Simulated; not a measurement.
Given:

LiF (rock salt, space group No. 225), a = b = c = 3.9089 Å, α = β = γ = 90.00°; the cell used has 2 atoms.

This is the LDA-relaxed structure.

Problem. All from DFT-LDA with PAW potentials, unless another level is named. Give the electronic dielectric constant ε∞ (DFPT).

Solution. 2.12.

Problem. Next, the static dielectric constant ε0 (ions relaxed, cell fixed)?

Solution. 8.22.

Problem. Next, the Born charges (a third of the trace)?

Solution. Li +1.04, F -1.04 e.

Space group Fm-3m (rock salt). The cell was relaxed with LDA under the symmetry of its start; phonons on a q-mesh show no instability.

Potentials: the later of the program's two PAW sets.
